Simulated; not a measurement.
The relaxed structure here is a generated cell of Pd: the first start was made by placing the elements on the sites of a structure type, and the end was not matched to a known phase here, so it may be hypothetical. Known forms of Pd include space group No. 225.

One stationary structure of Pd. Space group P6/mmm (No. 191). Calculation: r2SCAN (plane waves to 500 eV, PAW, scalar-relativistic).

Space group P6/mmm (No. 191); a = 5.1896 Å, b = 5.1896 Å, c = 2.5705 Å, α = 90.00°, β = 90.00°, γ = 120.00°

```csv
atom,site,symmetry,x,y,z
Pd,3g,mmm,0.5000,0.5000,0.5000
```

```json
{
 "volume_per_atom": "19.98 Å³",
 "band_gap": "zero (metallic)",
 "Density of states at the Fermi level": "about 1.3 states/eV/atom (0.05 eV Fermi–Dirac broadening, 10×10×18 k-mesh)",
 "shortest_distances": "Pd–Pd 2.57 Å",
 "k-mesh": "10×10×18"
}
```

The calculation was run without spin polarisation, so it does not show whether a magnetic state lies lower.

The run could not lose the symmetry of its start: the end is stationary, and may be a saddle point rather than a minimum.
